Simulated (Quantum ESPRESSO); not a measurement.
## Band energies of MgO2H2

```xyz
5
Lattice="3.1553 0.0000 0.0000 -1.5777 2.7326 0.0000 0.0000 0.0000 4.5939" Properties=species:S:1:pos:R:3 pbc="T T T"
H      1.5777     0.9109     2.5872
H      0.0000     1.8217     2.0067
O      1.5777     0.9109     3.5521
O      0.0000     1.8217     1.0418
Mg     0.0000     0.0000     0.0000
```

norm-conserving PBEsol (Quantum ESPRESSO, 84 Ry, without SOC); path ΓMKΓALHA,LM,KH; energies in eV from the valence-band maximum.

```csv
k (1/Å),point,band 8,band 9,band 10,band 11,band 12,band 13,band 14,band 15
0.00,Γ,-3.18,-0.73,-0.73,0.00,0.00,4.39,8.14,12.83
0.19,,-3.23,-0.91,-0.78,-0.27,-0.01,4.71,8.37,12.82
0.57,,-3.59,-2.06,-1.35,-1.07,-0.10,6.37,9.55,11.84
0.96,,-4.19,-3.11,-2.03,-1.32,-0.21,8.00,9.77,10.05
1.15,M,-4.36,-3.26,-2.12,-1.35,-0.23,8.42,9.54,9.79
1.37,,-4.41,-3.19,-2.08,-1.54,-0.41,8.62,9.65,9.92
1.81,K,-4.83,-2.94,-2.04,-2.04,-0.97,9.59,9.59,10.02
2.19,,-4.18,-2.76,-2.19,-1.47,-0.63,8.19,10.17,10.54
2.57,,-3.58,-1.78,-1.71,-0.89,-0.21,6.37,9.62,11.95
2.95,,-3.23,-0.89,-0.79,-0.26,-0.01,4.71,8.37,12.82
3.14,Γ,-3.18,-0.73,-0.73,0.00,0.00,4.39,8.14,12.83
3.37,,-3.49,-0.70,-0.70,-0.04,-0.04,4.76,8.27,12.48
3.82,A,-4.82,-0.54,-0.54,-0.20,-0.20,6.12,8.37,12.11
4.15,,-4.87,-0.91,-0.63,-0.58,-0.29,6.56,9.00,12.10
4.48,,-5.04,-1.57,-1.31,-0.81,-0.50,7.41,10.08,11.19
4.81,,-5.31,-1.99,-1.78,-0.95,-0.66,8.28,9.30,11.55
4.97,L,-5.40,-2.04,-1.84,-0.97,-0.68,8.76,8.77,11.61
5.14,,-5.38,-2.06,-1.84,-1.03,-0.76,8.87,8.89,11.61
5.47,,-5.31,-2.23,-1.82,-1.26,-1.16,9.48,9.59,10.86
5.64,H,-5.33,-2.29,-1.82,-1.26,-1.26,9.79,9.79,10.37
5.79,,-5.28,-2.23,-1.81,-1.24,-1.21,9.29,10.02,10.66
6.08,,-5.16,-1.84,-1.70,-1.01,-0.95,8.19,10.44,11.62
6.38,,-4.99,-1.36,-1.23,-0.76,-0.56,7.27,10.06,11.40
6.67,,-4.86,-0.84,-0.64,-0.49,-0.29,6.49,8.89,12.18
6.97,A,-4.82,-0.54,-0.54,-0.20,-0.20,6.12,8.37,12.11
6.97,L,-5.40,-2.04,-1.84,-0.97,-0.68,8.76,8.77,11.61
7.14,,-5.19,-2.31,-1.76,-1.07,-0.57,8.41,9.20,11.04
7.48,,-4.52,-3.11,-2.01,-1.32,-0.28,8.35,9.57,9.92
7.65,M,-4.36,-3.26,-2.12,-1.35,-0.23,8.42,9.54,9.79
7.65,K,-4.83,-2.94,-2.04,-2.04,-0.97,9.59,9.59,10.02
7.99,,-5.10,-2.72,-1.63,-1.63,-1.29,9.68,9.68,10.20
8.33,H,-5.33,-2.29,-1.82,-1.26,-1.26,9.79,9.79,10.37
```

The PBEsol gap is direct, 4.39 eV at Γ.

Geometry relaxed with PBE+D3(BJ).
